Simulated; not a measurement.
CsCl (CsCl type, Pm-3m) at seven volumes, the unnamed program at the PBE level (PAW), scaled uniformly. One row is withheld.

```tsv
V (Å³/atom)	P (GPa)	gap on the k-mesh (eV)
33.855	?	?
34.971	1.04	5.28
36.087	0.47	5.14
37.203	0.00	5.01
38.319	-0.39	4.88
39.435	-0.72	4.77
40.551	-1.00	4.66
```

### Question
Fit the shown pressures and predict the withheld one.

### Answer
Third-order Birch–Murnaghan: P = (3/2)B₀(x^(7/2) − x^(5/2))[1 + (3/4)(B′ − 4)(x − 1)] with x = (V₀/V)^(2/3). Least squares on the six rows gives V₀ = 37.207 Å³/atom, B₀ = 14.35 GPa, B′ = 4.98. At V = 33.855, x = 1.0650 and P = 1.71 GPa. The run itself gave 1.72 GPa.

### Question
Do the same for the gap.

### Answer
A parabola in y = ln(V/V₀) gives E_g = 5.01 + (-4.3)y + (3)y² eV; at y = -0.0944 that is 5.43 eV. The run gave 5.37 eV, so one smooth curve does not hold; the edges may move to other bands or points.

The PBE relaxation kept the symmetry of its start. Spin–orbit coupling is left out wherever it is not named.

Potentials: the earlier of the program's two PAW sets.
